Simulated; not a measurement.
Data sheet: SiS$_{2}$ (DFT)

SiS₂:
```
CELL_PARAMETERS angstrom
     -2.89998     4.95282     2.77257
      2.89998    -4.95282     2.77257
      2.89998     4.95282    -2.77257
ATOMIC_POSITIONS crystal
  Si 0.75000 0.75000 0.00000
  Si 0.25000 0.25000 0.00000
  S  0.88533 0.80029 0.68562
  S  0.11467 0.19971 0.31438
  S  0.61467 0.30029 0.91496
  S  0.38533 0.69971 0.08504
```

Space group Ibam (No. 72); conventional cell a = 5.800 Å, b = 9.906 Å, c = 5.545 Å, α = 90.00°, β = 90.00°, γ = 90.00°.

Method: DFT-r²SCAN with PAW potentials. Geometry: relaxed at this level of theory. Other levels are named where they apply.

### Cell and energy

```json
{
 "volume_per_atom": "26.55 Å³",
 "density": "1.92 g/cm³",
 "Formation energy from the elements (no fitted shifts)": "-0.76 eV/atom"
}
```

### Electronic structure

```json
{
  "band_gap": "3.30 eV (indirect)",
  "valence_band_maximum": "off the standard path, at k = (0.271, -0.271, -0.281) in fractions of the reciprocal vectors",
  "conduction_band_minimum": "on the G0–X line, 32 % of the way from G0 (k = 0.380, 0.385, -0.385 in fractions of the reciprocal vectors) (2 equivalent valleys)",
  "smallest_direct_gap_on_the_standard_path": "3.61 eV"
}
```

Symmetry was held in the r²SCAN relaxation. A crystal of weakly bound chains computed without a dispersion correction: the cell and the soft elastic constants depend strongly on that. The references are the lowest solids computed at this level, not always the standard phases.

Potentials: the later of the program's two PAW sets.
